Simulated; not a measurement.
A starting guess for Ta:

```yaml
crystal:
  lattice:
    - [0.00000, 3.06456, 3.06456]
    - [3.06456, 0.00000, 3.06456]
    - [3.06456, 3.06456, 0.00000]
  atoms:
    - { symbol: Ta, position: [0.00000, 0.00000, 0.00000] }
    - { symbol: Ta, position: [0.25000, 0.25000, 0.25000] }
```

Task: What pressure does plane-wave PAW r²SCAN find here?

Result: -2.3 GPa.

Task: Cell and atoms are relaxed under the start's symmetry. What changes?

Result: The volume shrinks by 3.4 % and the energy changes by -7 meV/atom; space group Fd-3m. Structure at the end of this first relaxation, on a coarse k-mesh:
```yaml
crystal:
  lattice:
    - [0.00000, 3.02964, 3.02964]
    - [3.02964, 0.00000, 3.02964]
    - [3.02964, 3.02964, 0.00000]
  atoms:
    - { symbol: Ta, position: [0.00000, 0.00000, 0.00000] }
    - { symbol: Ta, position: [0.25000, 0.25000, 0.25000] }
```

The start of the workflow was typed in or built on a structure type; neither database checked (COD, Materials Project) lists it. It is not the phase usual at ambient conditions (space group No. 229). The r²SCAN relaxation kept the symmetry of its start; its stability against distortions is not shown here. No spin polarisation was allowed. Scalar-relativistic: spin–orbit coupling is off unless named, which matters more the heavier the elements.

Potentials: the later of the program's two PAW sets.
